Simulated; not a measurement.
Method: DFT PBE, scalar-relativistic, plane waves, PAW. All cells share a 420 eV cutoff and Γ-centred k meshes spaced about 0.3 Å⁻¹ or finer (0.25 for metals, 2π included). No spin polarisation.

A search for Sn2Sb3Te2 relaxed 16 candidates briefly (structure types from databases with the species swapped, cells proposed by chemical analogy and random cells on Wyckoff sites, of up to 7 atoms) and refined the best few, then tested the leader with random kicks.

Energies over the elements count from the elements' standard structures at the same level, with no fitted energy shifts. The references include grey tin.

**Question.** What is the best cell found for Sn2Sb3Te2?

**Answer.** Space group R-3m (No. 166), trigonal, a = 4.337 Å, c = 40.179 Å. Sn has 3 Te at 3.07 Å and 3 Sb at 3.09 Å; around Sb on a site of symmetry -3m lie 6 Sn at 3.09 Å; Sb on a site of symmetry 3m has 3 Sb at 2.96 Å and 3 Te at 3.41 Å; Te has 3 Sn at 3.07 Å and 3 Sb at 3.41 Å. It came from a cell proposed by chemical analogy (R-3m). The next of the refined candidates lies 17 meV/atom higher. Its energy over the elements is −0.06 eV/atom, and it has no gap on the mesh. Its phonons weren't computed.

Space group R-3m:H (No. 166). a = 4.337 Å, b = 4.337 Å, c = 40.179 Å, α = 90.00°, β = 90.00°, γ = 120.00°
| atom | site | symmetry | x | y | z |
| --- | --- | --- | --- | --- | --- |
| Sn | 6c | 3m | 0.0000 | 0.0000 | 0.7116 |
| Sb | 3a | -3m | 0.0000 | 0.0000 | 0.0000 |
| Sb | 6c | 3m | 0.3333 | 0.6667 | 0.8136 |
| Te | 6c | 3m | 0.6667 | 0.3333 | 0.7558 |

It is the lowest that this search found, not a proven ground state; larger cells weren't tried, and a mixture of other phases may lie lower. These runs have no spin–orbit coupling, which can matter for Sb and Te. An odd number of electrons in the primitive cell allows no gap without spin; a larger cell or a magnetic state could open one. The reference form of Te is held partly by dispersion forces, which this level lacks. The runs of the search kept here took about 200 CPU minutes on AMD EPYC 9R45 96-Core Processor (Zen 5), a shared host. Some types were kept out of the candidates beforehand, so the set may lack a known form.
